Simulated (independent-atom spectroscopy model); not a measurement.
X-ray reflectivity of Ag / NbN / PbS / Al₂O₃

Model calculation of the specular X-ray reflectivity by Parratt recursion with Névot-Croce roughness and Henke factors; no beam divergence or background; θ is the grazing angle of incidence, not 2θ. Photon energy 8047.8 eV; layers from the top.

```
layer  density (g/cm³)  thickness (nm)  roughness of its top (nm)
   Ag              9.7            4.57                       0.36
  NbN             7.41            2.06                       0.18
  PbS             7.22            31.1                        0.6
Al₂O₃             3.95       substrate                       0.52
```

```
θ (°)  log₁₀ R
 0.08    -0.02
 0.11    -0.02
 0.14    -0.03
 0.17    -0.04
  0.2    -0.04
 0.23    -0.05
 0.26    -0.07
 0.29    -0.09
 0.32    -0.12
 0.35    -0.21
 0.38    -0.37
 0.41    -0.54
 0.44    -0.66
 0.47    -0.77
  0.5    -0.99
 0.53    -1.03
 0.56    -1.17
 0.59    -1.41
 0.62    -1.44
 0.65    -1.53
 0.68    -1.79
 0.71    -1.88
 0.74    -1.88
 0.77    -2.10
  0.8    -2.31
 0.83    -2.25
 0.86    -2.34
 0.89    -2.62
 0.92    -2.65
 0.95    -2.58
 0.98    -2.77
 1.01    -3.01
 1.04    -2.89
 1.07    -2.90
  1.1    -3.17
 1.13    -3.24
 1.16    -3.08
 1.19    -3.18
 1.22    -3.42
 1.25    -3.30
 1.28    -3.19
 1.31    -3.33
 1.34    -3.45
 1.37    -3.30
  1.4    -3.26
 1.43    -3.41
 1.46    -3.46
 1.49    -3.35
 1.52    -3.36
 1.55    -3.52
 1.58    -3.57
 1.61    -3.50
 1.64    -3.55
 1.67    -3.74
  1.7    -3.80
 1.73    -3.76
 1.76    -3.86
 1.79    -4.10
 1.82    -4.17
 1.85    -4.14
```

The reflectivity stays below one half from 0.38° on. Away from its ends the grid shows 10 minima deeper than 0.02 in log₁₀ R, and log₁₀ R is -4.1 at 1.85°. Above the critical angle this step would barely resolve the fastest fringes.
